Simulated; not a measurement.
MgO in space group P4_2/mmc (No. 131; Mg on 2c, O on 2e) under volume change, plane-wave PAW PBE, shape and atoms relaxed at each volume.

| V (Å³/atom) | E − E(relaxed) (meV/atom) | P (GPa) | gap on the k-mesh (eV) |
|---|---|---|---|
| 11.255 | [?] | [?] | [?] |
| 11.626 | 15.7 | 7.10 | 1.44 |
| 11.997 | 3.7 | 3.29 | 1.29 |
| 12.368 | 0.0 | 0.01 | 1.16 |
| 12.740 | [?] | [?] | [?] |
| 13.111 | 12.8 | -5.29 | 0.93 |
| 13.482 | 27.6 | -7.40 | 0.82 |

### Question
Fill in the missing entries.

### Answer

- 11.255, E − E(relaxed) (meV/atom): 37.1
- 11.255, P (GPa): 11.53
- 11.255, gap on the k-mesh (eV): 1.59
- 12.740, E − E(relaxed) (meV/atom): 3.4
- 12.740, P (GPa): -2.84
- 12.740, gap on the k-mesh (eV): 1.04

### Question
What does a third-order Birch–Murnaghan fit give for V₀, B₀ and B′?

### Answer
V₀ = 12.37 Å³/atom, B₀ = 102 GPa, B′ = 3.9.

### Question
How does the gap respond to pressure near equilibrium?

### Answer
dE_g/d ln V ≈ -4.3 eV, so dE_g/dP = −(dE_g/d ln V)/B₀ ≈ 42 meV/GPa (for the gap sampled on this mesh).

A made-up cell: these elements were put on the sites of a structure type; neither database checked (COD, Materials Project) lists it. It is not the phase usual at ambient conditions (space group No. 225). The PBE relaxation kept the symmetry of its start; whether a distortion lowers the energy is not shown.

Potentials: the later of the program's two PAW sets.
